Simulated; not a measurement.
Input and command of a calculation (plane waves; scalar-relativistic PAW potentials unless the input names others):

```yaml
crystal:
  lattice:
    - [3.9976134064, 0.0, 0.0]
    - [0.0, 3.9976134064, 0.0]
    - [0.0, 0.0, 3.9976134064]
  atoms:
    - { symbol: Cu, position: [0.0, 0.5, 0.5] }
    - { symbol: Cu, position: [0.5, 0.0, 0.5] }
    - { symbol: Cu, position: [0.5, 0.5, 0.0] }
    - { symbol: Te, position: [0.0, 0.0, 0.0] }
basis:
  ecutwfc: 420
  precision: f64
kpoints:
  mp_grid: { grid: [10, 10, 10] }
hamiltonian:
  xc: pbe
scf:
  occupations: { method: gaussian, width: 0.1 }
  eigensolver: { kind: davidson }
output:
  forces: true
  eigenvalues: true
  stress: true
```

```bash
dft run input.yaml --threads 1 --pin off --max-ram 1331MiB --backend cpu --events-out ev --progress --plain --runs-dir out
```

Abridged log:
```
Pseudopotentials: kind: paw
Pseudopotential: Cu, paw, valence charge 19, recommended cutoff 420 eV (normal)
Pseudopotential: Te, paw, valence charge 16, recommended cutoff 420 eV (normal)
Functional definition: PBE
Crystal: 4 atoms, lattice volume = 63.886 Å³
Basis set: ecut = 420 eV, 1237 PW (Γ), exchange–correlation on 54×54×54 points (8 copies of the dense FFT grid, shifted against one another)
Bands: 44, of which v1, the nominal top of the filled ones, is band 37 counted from 1 (36 counted from 0)
Symmetry: 48 space group operations
Space group: Pm-3m (ITA 221), of the structure as read, at distance tolerance 4.0e-5 Å
k-points: 56 of 1000
Initial density: superposition of atomic densities (neutral atoms: chi_scale 0, normalization atom), corrected by the library's trained network
Initial wavefunctions: pseudopotential atomic-orbital guess
Functional: x = pbe(κ = 0.804, μ = 0.21951497), c = pbe(β = 0.06672455)
SCF iter   1: F=—  HF=-26854.812052 eV  |F-HF|=—  |Δ(HF+E_count)|=         —  Δρ=5.30e-3  dr2=1.42e-2  ethr=1.77e-3  ⟨swp⟩=8.3  Hψ=10491  notcnv=0
SCF iter   2: F=—  HF=-26854.809137 eV  |F-HF|=—  |Δ(HF+E_count)|=   2.91e-3  Δρ=1.90e-3  dr2=2.65e-3  ethr=1.95e-5  ⟨swp⟩=3.9  Hψ=5436  notcnv=0  defer=28
SCF iter   3: F=—  HF=-26854.808316 eV  |F-HF|=—  |Δ(HF+E_count)|=   8.20e-4  Δρ=1.21e-3  dr2=1.20e-3  ethr=3.63e-6  ⟨swp⟩=3.1  Hψ=4942  notcnv=0  defer=5
SCF iter   4: F=—  HF=-26854.808067 eV  |F-HF|=—  |Δ(HF+E_count)|=   2.50e-4  Δρ=3.69e-4  dr2=1.15e-4  ethr=1.63e-7  ⟨swp⟩=2.9  Hψ=9423  notcnv=0  defer=1
SCF iter   5: F=—  HF=-26854.808052 eV  |F-HF|=—  |Δ(HF+E_count)|=   1.48e-5  Δρ=1.42e-4  dr2=1.34e-5  ethr=1.57e-7  ⟨swp⟩=3.0  Hψ=5422  notcnv=0  defer=1
SCF iter   6: F=—  HF=-26854.808033 eV  |F-HF|=—  |Δ(HF+E_count)|=   1.89e-5  Δρ=5.35e-5  dr2=1.27e-6  ethr=1.83e-8  ⟨swp⟩=3.1  Hψ=5428  notcnv=0  defer=2
SCF iter   7: F=—  HF=-26854.808033 eV  |F-HF|=—  |Δ(HF+E_count)|=   1.55e-7  Δρ=1.88e-5  dr2=3.24e-7  ethr=1.74e-9  ⟨swp⟩=3.6  Hψ=5652  notcnv=0  defer=1
SCF iter   8: F=-26854.808033 eV  HF=-26854.808033 eV  |F-HF|=2.45e-8  |Δ(HF+E_count)|=   1.03e-7  Δρ=7.63e-6  dr2=4.54e-8  ethr=4.44e-10  ⟨swp⟩=3.0  Hψ=5868  notcnv=0  defer=1
SCF 1 converged in 8 iterations: F = -26854.808033 eV  dr2 = 4.54e-8
  Residual-converged pass: ⟨swp⟩=3.0  Hψ=5250  notcnv=0  max |occ|·‖R‖ = 6.5e-6 eV (tolerance 6.7e-6 eV) dr2=4.62e-8  dr2_onsite=4.49e-8  max |Δocc| = 4.3e-9
SCF converged after 8 iterations
Free energy (F): -26854.808033 eV
Harris-Foulkes:  -26854.808033 eV  (|F-HF|=2.45e-8)
Internal energy: -26854.800765 eV  (E = F + TS)
E sigma→0 (E₀):  -26854.804399 eV
Entropy (-TS):   -0.007269 eV (-1.817 meV/atom)
Fermi energy:    14.937782 eV
--- Forces (eV/Å), atoms counted from 1 ---
  atom   1  Cu     0.00000000     0.00000000     0.00000000
  atom   2  Cu     0.00000000     0.00000000     0.00000000
  atom   3  Cu     0.00000000     0.00000000     0.00000000
  atom   4  Te     0.00000000     0.00000000     0.00000000
--- Stress (GPa, compression-positive) ---
       -2.727045       0.000000       0.000000
        0.000000      -2.727045       0.000000
        0.000000       0.000000      -2.727045
  P = ⅓ Tr σ = -2.7270 GPa (-27.270 kbar)
```

Apart from outputs and empty bands, the input differs from a reference run on usual settings in scf.eigensolver.kind: not typed → "davidson"; basis.precision: not typed → "f64". The reference, at the same geometry (not necessarily relaxed), gave pressure -2.73 GPa, largest force 0.000 eV/Å, no gap on the mesh. This run converged in 8 SCF iterations (reference: 8) with an energy at zero smearing within 0.01 meV/atom of the reference's, pressure -2.73 GPa, largest force 0.000 eV/Å, no gap on the mesh.

Time and hardware: of two timed runs behind this (inputs of 4 atoms), the shorter took 11 s of wall time and the longer 16 s, on one thread (processor not recorded). For example: PBE single point, 11 s. The program was a development build.
